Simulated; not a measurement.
BeTe (wurtzite, P6_3mc) at seven volumes, the unnamed program at the HSE06 level (PAW), shape and atoms relaxed at each. One row is withheld.

```csv
V (Å³/atom),P (GPa),gap on the k-mesh (eV)
20.308,6.87,2.54
20.978,4.23,2.69
21.647,1.96,2.83
22.317,0.00,2.89
22.986,-1.69,2.94
23.656,-3.15,2.99
24.325,?,?
```

### Question
Fit the shown pressures and predict the withheld one.

### Answer
P = (3/2)B₀(x^(7/2) − x^(5/2))[1 + (3/4)(B′ − 4)(x − 1)] with x = (V₀/V)^(2/3). Least squares on the six rows gives V₀ = 22.317 Å³/atom, B₀ = 60.6 GPa, B′ = 3.90. At V = 24.325, x = 0.9442 and P = -4.41 GPa. The run itself gave -4.40 GPa.

### Question
Do the same for the gap.

### Answer
A parabola in y = ln(V/V₀) gives E_g = 2.90 + (2.3)y + (-15)y² eV; at y = 0.0862 that is 2.99 eV. The run gave 3.03 eV, so one smooth curve does not hold; the edges may move to other bands or points.

The cell is a constructed one: a structure type filled with these elements; the Crystallography Open Database copy checked does not list it. COD files the formula under space group No. 216, so this cell is another polymorph or a model. Whether it is the stable phase at ambient conditions was not checked. The HSE06 relaxation kept the symmetry of its start; its stability against distortions is not shown here. Spin–orbit coupling is left out wherever it is not named.

Potentials: the later of the program's two PAW sets.
